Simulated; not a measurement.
SrHfN$_{2}$:
```
CELL_PARAMETERS angstrom
      1.66966     0.96398     5.89330
     -1.66966     0.96398     5.89330
      0.00000    -1.92796     5.89330
ATOMIC_POSITIONS crystal
  Sr 0.00000 0.00000 0.00000
  Hf 0.50000 0.50000 0.50000
  N  0.23293 0.23293 0.23293
  N  0.76707 0.76707 0.76707
```

Relaxed with HSE06. Special points in fractions of this cell's reciprocal vectors: Γ (0.000, 0.000, 0.000); T (0.500, 0.500, 0.500); H2 (0.815, 0.185, 0.500); H0 (0.500, -0.185, 0.185); L (0.500, 0.000, 0.000); S0 (0.342, -0.342, 0.000); S2 (0.658, 0.000, 0.342); F (0.500, 0.000, 0.500).

### Question
List the band energies nearest the valence-band maximum at these points for the unnamed program at the HSE06 level (PAW).

### Answer
In eV from the valence-band maximum; about four levels below and three above (degenerate sets whole), none deeper than 8.9 eV; points with the same levels are listed once.

```
k                           below           above
--  -----------------------------  --------------
Γ     -3.21 -3.21 -0.22 0.00 0.00  3.51 4.23 4.23
T   -3.02 -3.02 -2.05 -0.48 -0.48  4.18 4.65 4.65
H2        -3.10 -2.13 -2.02 -1.67  3.90 5.37 6.19
L         -2.50 -2.04 -2.01 -1.34  3.32 3.46 6.71
S0        -3.09 -2.11 -2.08 -1.62  3.98 5.65 5.87
F         -2.90 -2.36 -0.80 -0.66  1.19 6.33 6.86
```

Space group R-3m. The first step of the workflow began from a Materials Project structure, measured or hypothetical; the Crystallography Open Database copy checked does not list it. Whether it is the stable phase at ambient conditions was not checked. Symmetry was held in the HSE06 relaxation; whether a distortion lowers the energy is not shown. No spin polarisation was allowed. The hybrid was solved on a coarse mesh, the path and, where they were found, the r²SCAN edge points; its band edges are the extreme levels among these. Spin–orbit coupling is left out wherever it is not named.

Potentials: the later of the program's two PAW sets.
